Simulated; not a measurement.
SrNbO3 (cubic perovskite)

```yaml
crystal:
  lattice:
    - [4.01781, 0.00000, 0.00000]
    - [0.00000, 4.01781, 0.00000]
    - [0.00000, 0.00000, 4.01781]
  atoms:
    - { symbol: Sr, position: [0.50000, 0.50000, 0.50000] }
    - { symbol: Nb, position: [0.00000, 0.00000, 0.00000] }
    - { symbol: O, position: [0.00000, 0.50000, 0.00000] }
    - { symbol: O, position: [0.50000, 0.00000, 0.00000] }
    - { symbol: O, position: [0.00000, 0.00000, 0.50000] }
```

This relaxed cell (volume V₀) is scaled evenly in all directions, its shape held. Symmetry pins the atoms to their sites.

The numbers are results of PBEsol (plane waves to 420 eV, PAW, scalar-relativistic), not measurements. k mesh 12×12×12 (Γ-centred), Fermi-Dirac smearing 0.05 eV. Energies are smeared free energies. Stress and pressure are positive under compression. SrNbO3 is run without spin polarisation and with no Hubbard U. SrNbO3 was relaxed with its symmetry unable to fall. This structure of SrNbO3 comes from the Materials Project and wasn't matched to a measured cell, so whether it has been observed is unchecked. ΔE is measured from the relaxed starting cell. The last digit holds for this mesh only.

```tsv
V (Å³/atom)	ΔE (meV/atom)
12.193	30.8
12.323	21.0
12.453	13.2
12.583	7.3
12.712	withheld
12.842	0.8
12.972	0.0
13.101	0.7
13.231	3.0
13.361	6.5
13.491	11.4
13.620	17.5
13.750	24.8
```

Problem. Fit a third-order Birch-Murnaghan form (E₀, V₀, B₀, B₀′ free) to the given rows and predict ΔE at V = 12.712.

Solution. Least squares on the 12 given rows: ΔE = E₀ + (9V₀B₀/16)·y²·[2 + (B₀′ − 4)y], y = (V₀/V)^(2/3) − 1, with V₀ = 12.973 Å³/atom, B₀ = 188.9 GPa (160.2 GPa = 1 eV/Å³; the term in eV is multiplied by 1000), B₀′ = 4.25, E₀ = 0.01 meV/atom; root-mean-square residual 0.03 meV/atom. At 12.712 the fit gives 3.2 meV/atom; the calculation gives 3.2 meV/atom, the same to the digits shown. For the pressure the fit gives 4.0 GPa against the computed 4.0 GPa.

(Under strain, the slope of the energy per volume gives the stress and its curvature an elastic modulus.)
